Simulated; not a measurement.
**Question.** SiO$_{2}$ in space group P4_32_12 (No. 96; Si on 4a, O on 8b) is relaxed with plane-wave PAW PBEsol. What lattice parameters of the conventional cell result?

**Answer.** a = 5.028 Å, c = 7.011 Å.

**Question.** Give the free coordinates with the occupied sites.

**Answer.** In one choice of origin and axes:

| atom | site | symmetry | x | y | z |
|---|---|---|---|---|---|
| Si | 4a | ..2 | 0.2020 | 0.2020 | 0.0000 |
| O | 8b | 1 | 0.3981 | 0.2604 | 0.1783 |

**Question.** Is it a metal or does it have a gap at this level?

**Answer.** A gap of 5.57 eV, direct.

The first step of the workflow began from a Materials Project structure, measured or hypothetical; the Crystallography Open Database files this formula in space group No. 96, but the cells were not matched. It is not the phase usual at ambient conditions (space group No. 92, 152, 154). Symmetry was held in the PBEsol relaxation; whether a distortion lowers the energy is not shown.

Potentials: the earlier of the program's two PAW sets. The files were generated under PBE; for other functionals the program regenerates the frozen cores, and for LDA and PBEsol the local potential too.
